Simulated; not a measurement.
In plane-wave PAW r²SCAN, HfO2 in the tetragonal phase (P4_2/nmc; Hf on 2a, O on 4d) relaxes to a = 3.577 Å, c = 5.203 Å. Its formation energy from the elements is -3.73 eV/atom, with no fitted shifts.

It is gapped at this level: 5.27 eV (indirect). The valence maximum lies at Z and the conduction minimum at Γ. The screened hybrid HSE06 puts the gap at 6.37 eV. Gap from r²SCAN with spin–orbit coupling: 5.27 eV. Electrons at the band edge weigh 0.89, 0.89, 1.0 mₑ (principal values).

The bulk modulus is 191 GPa. Bader charges are Hf +2.74, O -1.37 e.

This is a known high-temperature phase of the composition, computed here at zero pressure and temperature. The cell was relaxed with r²SCAN under the symmetry of its start; whether a distortion lowers the energy is not shown. The run is not spin-polarised. The references are the lowest solids computed at this level, not always the standard phases (solids in place of the gases). Scalar-relativistic: spin–orbit coupling is off unless named, which matters more the heavier the elements.

Potentials: the later of the program's two PAW sets.
